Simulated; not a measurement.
A starting guess for MnGa:

```yaml
crystal:
  lattice:
    - [5.11114, 0.00000, 0.00000]
    - [-2.55557, 4.42637, 0.00000]
    - [0.00000, 0.00000, 4.07990]
  atoms:
    - { symbol: Mn, position: [0.00000, 0.50000, 0.00000] }
    - { symbol: Mn, position: [0.50000, 0.00000, 0.00000] }
    - { symbol: Mn, position: [0.50000, 0.50000, 0.00000] }
    - { symbol: Ga, position: [0.66667, 0.33333, 0.50000] }
    - { symbol: Ga, position: [0.33333, 0.66667, 0.50000] }
    - { symbol: Ga, position: [0.00000, 0.00000, 0.00000] }
```

Spin-polarised; directions of the starting spins, atom by atom: ↑ ↑ ↑ 0 0 0.

### Question
What pressure does DFT-PBE with PAW potentials find here?

### Answer
-0.4 GPa.

### Question
Cell and atoms are relaxed under the start's symmetry. What changes?

### Answer
The volume shrinks by 4.3 % and the energy changes by -28 meV/atom; space group P6/mmm. The end state has no magnetic moments. Structure at the end of this first relaxation, on an 8×8×8 k-mesh:
```yaml
crystal:
  lattice:
    - [4.91488, 0.00000, 0.00000]
    - [-2.45744, 4.25641, 0.00000]
    - [0.00000, 0.00000, 4.22421]
  atoms:
    - { symbol: Mn, position: [0.00000, 0.50000, 0.00000] }
    - { symbol: Mn, position: [0.50000, 0.00000, 0.00000] }
    - { symbol: Mn, position: [0.50000, 0.50000, 0.00000] }
    - { symbol: Ga, position: [0.66667, 0.33333, 0.50000] }
    - { symbol: Ga, position: [0.33333, 0.66667, 0.50000] }
    - { symbol: Ga, position: [0.00000, 0.00000, 0.00000] }
```

The start of the workflow was typed in or built on a structure type; neither database checked (COD, Materials Project) lists it. Whether it is the stable phase at ambient conditions was not checked. The cell was relaxed with PBE under the symmetry of its start; its stability against distortions is not shown here. The run began spin-polarised and ended non-magnetic; whether a magnetic state lies lower was not checked, so the relaxed cell holds for the non-magnetic state only. The moments may have been lost during the relaxation: the pressure at the start may belong to a magnetic state, and the changes in volume and energy may include the loss of magnetism.

Potentials: the earlier of the program's two PAW sets.
